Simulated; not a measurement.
An input:

Input:
```yaml
crystal:
  lattice:
    - [3.219256841, 0.0, 0.0]
    - [0.0, 3.219256841, 0.0]
    - [0.0, 0.0, 3.219256841]
  atoms:
    - { symbol: Bi, position: [0.0, 0.0, 0.0] }
kpoints:
  mp_grid: { grid: [9, 9, 9] }
  band_path:
    path:
      - [[0.0, 0.0, 0.0], [0.0, 0.5, 0.0], [0.5, 0.5, 0.0], [0.0, 0.0, 0.0], [0.5, 0.5, 0.5], [0.0, 0.5, 0.0]]  # Γ-X-M-Γ-R-X
      - [[0.5, 0.5, 0.5], [0.5, 0.5, 0.0]]  # R-M
    npoints: 12
basis: { xc_grid: 2 }
hamiltonian:
  xc: pbesol
  pseudopotentials: { paw: { folder: ./paw }, kind: paw_fr }
magnetization: { noncollinear: true, spin_orbit: true }
scf:
  n_extra_bands: 13
  convergence: { dr2_threshold: 0.0000000001 }
  occupations: { method: gaussian, width: 0.05 }
output: { eigenvalues: true }
```

**Question.** How many symmetry operations and irreducible k-points will the run report?

**Answer.** 48 operations, 35 of 729 k-points.

**Question.** With a cutoff of 420 eV, how many plane waves at Γ?

**Answer.** 619.

It took roughly 7 core-seconds on shared server cores.

Space group Pm-3m (simple cubic). The start of the workflow was typed in or built on a structure type; neither database checked (COD, Materials Project) lists it. It is not the phase usual at ambient conditions (space group No. 166). The cell was relaxed with PBEsol under the symmetry of its start; its stability against distortions is not shown here.

Potentials: the earlier of the program's two PAW sets. The files were generated under PBE; for other functionals the program regenerates the frozen cores, and for LDA and PBEsol the local potential too.

The program is a plane-wave DFT code.
